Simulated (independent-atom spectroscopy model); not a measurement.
## X-ray reflectivity of Ru / SiC

Simulated: specular X-ray reflectivity by Parratt recursion with Névot-Croce roughness and Henke factors; no beam divergence or background; θ is the grazing angle of incidence, not 2θ. Photon energy 8047.8 eV; layers from the top.

| layer | density (g/cm³) | thickness (nm) | roughness of its top (nm) |
| --- | --- | --- | --- |
| Ru | 12.31 | 24.9 | 0.9 |
| SiC | 3.21 | substrate | 0.59 |

```
θ (°)  log₁₀ R
 0.09    -0.01
 0.13    -0.02
 0.17    -0.03
 0.21    -0.03
 0.25    -0.04
 0.29    -0.05
 0.33    -0.07
 0.37    -0.09
 0.41    -0.12
 0.45    -0.19
 0.49    -0.54
 0.53    -0.80
 0.57    -1.21
 0.61    -1.58
 0.65    -1.33
 0.69    -1.92
 0.73    -2.29
 0.77    -1.81
 0.81    -2.09
 0.85    -3.33
 0.89    -2.48
 0.93    -2.30
 0.97    -2.76
 1.01    -4.28
 1.05    -2.88
 1.09    -2.77
 1.13    -3.27
 1.17    -5.10
 1.21    -3.33
 1.25    -3.20
 1.29    -3.64
 1.33    -5.37
 1.37    -3.82
 1.41    -3.62
 1.45    -3.95
 1.49    -5.04
 1.53    -4.34
 1.57    -4.04
 1.61    -4.25
 1.65    -4.97
```

The reflectivity stays below one half from 0.49° on. Away from its ends the grid shows 7 minima deeper than 0.02 in log₁₀ R, and log₁₀ R is -5.0 at 1.65°.
